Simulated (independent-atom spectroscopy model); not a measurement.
# X-ray reflectivity of LiNbO₃ / SiC

Calculated: specular X-ray reflectivity by Parratt recursion with Névot-Croce roughness and Henke factors; no beam divergence or background; θ is the grazing angle of incidence, not 2θ. Photon energy 6930.3 eV; layers from the top.

```
 layer  density (g/cm³)  thickness (nm)  roughness of its top (nm)
LiNbO₃              4.5            13.1                       0.96
   SiC             3.21       substrate                       0.55
```

```
θ (°)  log₁₀ R
  0.1    -0.01
 0.15    -0.02
  0.2    -0.03
 0.25    -0.05
  0.3    -0.10
 0.35    -0.43
  0.4    -0.82
 0.45    -1.35
  0.5    -1.92
 0.55    -2.18
  0.6    -2.17
 0.65    -2.21
  0.7    -2.37
 0.75    -2.65
  0.8    -3.03
 0.85    -3.41
  0.9    -3.47
 0.95    -3.38
    1    -3.36
 1.05    -3.46
  1.1    -3.68
 1.15    -4.04
  1.2    -4.53
 1.25    -4.75
  1.3    -4.53
 1.35    -4.39
  1.4    -4.40
 1.45    -4.55
  1.5    -4.85
 1.55    -5.38
  1.6    -6.35
 1.65    -5.91
  1.7    -5.47
 1.75    -5.34
  1.8    -5.39
 1.85    -5.59
  1.9    -5.96
 1.95    -6.65
    2    -7.43
 2.05    -6.61
  2.1    -6.32
 2.15    -6.25
  2.2    -6.34
 2.25    -6.55
  2.3    -6.88
 2.35    -7.24
  2.4    -7.32
 2.45    -7.17
  2.5    -7.08
 2.55    -7.10
  2.6    -7.20
 2.65    -7.38
  2.7    -7.58
 2.75    -7.73
  2.8    -7.79
 2.85    -7.80
  2.9    -7.82
 2.95    -7.89
    3    -7.99
 3.05    -8.12
```

The reflectivity stays below one half from 0.35° on. Away from its ends the grid shows 5 minima deeper than 0.02 in log₁₀ R, and log₁₀ R is -8.1 at 3.05°.
